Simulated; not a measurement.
In₂OS₂:
```
CELL_PARAMETERS angstrom
      3.65572     0.00000     0.00000
     -1.82786     3.16595     0.00000
      0.00000     0.00000    38.00000
ATOMIC_POSITIONS crystal
  S  0.33333 0.66667 0.42163
  In 0.66667 0.33333 0.45506
  S  0.66667 0.33333 0.51723
  In 0.00000 0.00000 0.56149
  O  0.33333 0.66667 0.57837
```
The layer is periodic in x and y and isolated along z.

In-plane strain on the r²SCAN+D4-relaxed layer, atoms relaxed; plane-wave PAW r²SCAN+D4. Band edges on the k-mesh, from the upper vacuum level. Strained cells keep their symmetry and size, so buckling under compression is not allowed; words on stability below refer to the unstrained layer.

```json
[
 {"strain x / y (%)": "-4 / -4", "ΔE (meV/atom)": "39.4", "tension xx (N/m)": "-7.44", "tension yy (N/m)": "-7.44", "thickness (Å)": "6.16", "VBM (eV)": "-6.20", "CBM (eV)": "-5.45"},
 {"strain x / y (%)": "-2 / -2", "ΔE (meV/atom)": "9.4", "tension xx (N/m)": "-3.40", "tension yy (N/m)": "-3.40", "thickness (Å)": "6.06", "VBM (eV)": "-6.32", "CBM (eV)": "-5.42"},
 {"strain x / y (%)": "0 / 0", "ΔE (meV/atom)": "0.0", "tension xx (N/m)": "0.00", "tension yy (N/m)": "0.00", "thickness (Å)": "5.96", "VBM (eV)": "-6.46", "CBM (eV)": "-5.45"},
 {"strain x / y (%)": "1 / 0", "ΔE (meV/atom)": "0.6", "tension xx (N/m)": "0.91", "tension yy (N/m)": "0.65", "thickness (Å)": "5.93", "VBM (eV)": "-6.49", "CBM (eV)": "-5.45"},
 {"strain x / y (%)": "2 / 2", "ΔE (meV/atom)": "?", "tension xx (N/m)": "?", "tension yy (N/m)": "?", "thickness (Å)": "?", "VBM (eV)": "?", "CBM (eV)": "?"},
 {"strain x / y (%)": "4 / 4", "ΔE (meV/atom)": "32.6", "tension xx (N/m)": "5.17", "tension yy (N/m)": "5.17", "thickness (Å)": "5.76", "VBM (eV)": "-6.76", "CBM (eV)": "-5.63"}
]
```

Task: Some entries are withheld; supply them.

Result: 
- 2 / 2, ΔE (meV/atom): 8.5
- 2 / 2, tension xx (N/m): 2.83
- 2 / 2, tension yy (N/m): 2.83
- 2 / 2, thickness (Å): 5.86
- 2 / 2, VBM (eV): -6.61
- 2 / 2, CBM (eV): -5.52

Space group P3m1 (polar In2Se3 (zinc-blende-like, planes S-In-S-In-O)-type). The layer was typed in or built on a layer type; whether it exists free-standing was not checked. The cell was relaxed with r²SCAN+D4 under the symmetry of its start; it is at best weakly metastable: under -1 % strain along x alone, which lowers the symmetry, the atoms slid into another structure, 57.7 meV/atom below the unstrained layer. That point is left out of the table. Spin–orbit coupling is left out wherever it is not named.

Potentials: the later of the program's two PAW sets.

Edges and masses are those of Kohn–Sham bands, whose gap is no quasiparticle gap.
